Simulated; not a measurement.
InI (space group Cmcm)

```
InI
1.0
    2.37114    -6.23074     0.00000
    2.37114     6.23074     0.00000
    0.00000     0.00000     4.68671
In I
2 2
Direct
  0.40219   0.59781   0.75000
  0.59781   0.40219   0.25000
  0.14513   0.85487   0.75000
  0.85487   0.14513   0.25000
```

The slice is a (010) plane (indices of the conventional cell) through the point (0.402, 0.598, 0.750) (fractional), spanned by u = [001] and v = [110] in vectors of this cell: u (4.69 Å) and v (4.74 Å, at 90° to u). It covers one period; positions are fractions (u, v).

Method: PBEsol (plane waves to 420 eV, PAW, scalar-relativistic). k mesh 8×8×7. Inside the PAW spheres the values are not all-electron values, and peaks at nuclei hang on which shells count as valence. InI was relaxed with its symmetry unable to fall. Spin-orbit coupling is left out, though I is heavy.

Sketch the electrostatic potential energy of an electron, from the cell's mean on this plane as a map.


```tsv
v \ u	0.00	0.10	0.20	0.30	0.40	0.50	0.60	0.70	0.80	0.90
0.90	x	x	<-3.0	2.5	4.9	5.3	4.9	2.5	<-3.0	x
0.75	-2.4	-0.4	2.7	3.6	2.1	0.9	2.1	3.6	2.7	-0.4
0.60	5.0	5.0	4.0	-2.4	x	x	x	-2.4	4.0	5.0
0.45	5.5	5.4	3.8	<-3.0	x	x	x	<-3.0	3.8	5.4
0.30	1.9	2.7	3.7	2.6	-2.2	<-3.0	-2.2	2.6	3.7	2.7
0.15	x	x	-2.5	3.2	4.7	4.9	4.7	3.2	-2.5	x
0.00	x	x	x	1.6	4.8	5.4	4.8	1.6	x	x
```

Values: electrostatic potential energy of an electron, from the cell's mean, in eV. Points within 1 Å of a nucleus are blanked (x), as the pseudised field means little there. Values under -3 eV are set to -3. The zero, the cell's mean, hangs on the PAW cores.
